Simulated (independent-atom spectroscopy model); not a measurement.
Simulated ion backscattering from a thin film (Rutherford cross sections with L'Ecuyer screening, mean atomic weights, no energy loss or resonances); ideal resolution, and atoms about as light as the ion give no peak. Conditions: 2 MeV ⁴He ions, scattering angle 160°.

Task: Which composition gives this spectrum?

| energy (keV) | relative intensity |
| --- | --- |
| 1760 | 55.9 |
| 1812 | 65.9 |
| 1848 | 100.0 |

In this model the signal per atom, relative to the largest, is 0.419 for the peak at 1760, 0.659 for the peak at 1812, 1.00 for the peak at 1848.

A. Gd₃Sb₄Au₃
B. Gd₂Sb₃Au
C. Gd₂SbAu₂
D. Gd₂SbAu

Result: A. Assignments: 1760 Sb, 1812 Gd, 1848 Au. Intensity over signal per atom gives Sb 55.9/0.419 ≈ 130, Gd 65.9/0.659 ≈ 100, Au 100.0/1.00 ≈ 100, in the ratio 4 : 3 : 3.
